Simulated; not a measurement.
**PbSe with Te replacing Se: gradients before and after relaxing the atoms**

Start: a supercell of PbSe (rock salt type, Fm-3m) built from an entry of the Crystallography Open Database (COD), with all atoms left at the host's positions.

```cif
data_TePb27Se26
_symmetry_space_group_name_H-M 'Fm-3m'
_symmetry_Int_Tables_number 225
_cell_length_a 18.3639
_cell_length_b 18.3639
_cell_length_c 18.3639
_cell_angle_alpha 90.000
_cell_angle_beta 90.000
_cell_angle_gamma 90.000
loop_
_atom_site_label
_atom_site_type_symbol
_atom_site_symmetry_multiplicity
_atom_site_Wyckoff_symbol
_atom_site_fract_x
_atom_site_fract_y
_atom_site_fract_z
Pb1 Pb 32 f 0.3333 0.8333 0.8333
Pb2 Pb 24 e 0.5000 0.0000 0.8333
Pb6 Pb 48 h 0.8333 0.1667 0.0000
Pb27 Pb 4 a 0.0000 0.5000 0.5000
Te Te 4 b 0.5000 0.0000 0.0000
Se29 Se 48 i 0.6667 0.1667 0.0000
Se32 Se 32 f 0.8333 0.1667 0.1667
Se42 Se 24 e 0.0000 0.5000 0.3333
```

One atom of each set is listed; the run and its k-mesh use a cell of 54 atoms with edges of 12.99, 12.99, 12.99 Å.

All values are calculated (DFT, PBE, plane waves and PAW, scalar-relativistic, 420 eV cutoff, Γ-centred 2×2×2 k-points, Fermi–Dirac smearing 0.01 eV), not measured.

The largest force at the start is 0.56 eV/Å. Relaxing the ions at fixed cell moves them by 0.091 Å at most (atom 5, Pb) and 0.033 Å rms.

```json
{"site": "Pb1", "moved (Å)": "0.000", "first shell before": "6 Se at 3.06 Å", "first shell after": "6 Se at 3.06 Å", "V_zz before (10²¹ V/m²)": "-0.033", "η before": "0.00"}
{"site": "Pb2", "moved (Å)": "0.091", "first shell before": "5 Se at 3.06 Å, 1 Te at 3.06 Å", "first shell after": "5 Se at 3.01–3.07 Å, 1 Te at 3.15 Å", "V_zz before (10²¹ V/m²)": "-7.01", "η before": "0.00"}
{"site": "Pb6", "moved (Å)": "0.003", "first shell before": "6 Se at 3.06 Å", "first shell after": "6 Se at 3.05–3.06 Å", "V_zz before (10²¹ V/m²)": "0.13", "η before": "0.04"}
{"site": "Te", "moved (Å)": "0.000", "first shell before": "6 Pb at 3.06 Å", "first shell after": "6 Pb at 3.15 Å", "V_zz before (10²¹ V/m²)": "0.00", "η before": "–"}
{"site": "Se29", "moved (Å)": "0.005", "first shell before": "6 Pb at 3.06 Å", "first shell after": "6 Pb at 3.05–3.07 Å", "V_zz before (10²¹ V/m²)": "0.33", "η before": "0.03"}
{"site": "Se32", "moved (Å)": "0.001", "first shell before": "6 Pb at 3.06 Å", "first shell after": "6 Pb at 3.06 Å", "V_zz before (10²¹ V/m²)": "-0.042", "η before": "0.00"}
{"site": "Se42", "moved (Å)": "0.037", "first shell before": "6 Pb at 3.06 Å", "first shell after": "6 Pb at 3.01–3.06 Å", "V_zz before (10²¹ V/m²)": "-0.44", "η before": "0.00"}
```

Q: How do the gradients change?

A: 

| site | V_zz after | η after | change of V_zz |
| --- | --- | --- | --- |
| Pb1 | 0.094 | 0.00 | +0.13 |
| Pb2 | -8.73 | 0.00 | -1.72 |
| Pb6 | -0.37 | 0.23 | – |
| Te | 0.00 | – | 0.00 |
| Se29 | 1.12 | 0.86 | – |
| Se32 | -0.15 | 0.00 | -0.11 |
| Se42 | 0.24 | 0.00 | +0.68 |

The largest change of V_zz along a kept axis is on Pb2, from -7.01 to -8.73. Small gradients that grow severalfold: Se29 (0.33 to 1.12). In per cent, |V_zz| changes by +25 on Pb (all sites that start above 0.5). V_zz changes sign on Se42 (same axis), Pb1 (same axis). On Se29, Pb6 the largest principal value lies along another axis in the second run, so the two V_zz can't be compared directly. Other sites without a gradient aren't listed.

The defect repeats with the cell of 54 atoms, so it feels its images: sites between two images don't show the values beside a lone defect, and zeros or small values of η there can come from the images' arrangement. Spin–orbit coupling is left out, which by the program's warning shifts gradients at and beside heavy atoms such as Pb by some per cent, and by up to a factor of two. With a gap of 0.3 eV on this mesh, small gradients can still move by 0.1 × 10²¹ V/m² or more as the k-mesh gets denser.
Before: The neighbours have not yet relaxed around the defect (largest force 0.56 eV/Å), and relaxing can change the values around it severalfold.
After: The relaxation keeps the site symmetry m-3m of the start, so the impurity can't leave its site; a start off the site could end lower.

Time and hardware: of two timed runs behind this (inputs of 54 atoms), the shorter took 1.7 min of wall time and the longer 4.8 min, on 4 threads of Arm Neoverse V2. Launch command: `dft run input.yaml --threads 4 --pin off --max-ram 10240MiB --backend cpu --events-out ev --progress --plain --runs-dir out`. The machines were shared, so the times are rough. The program was a development build.
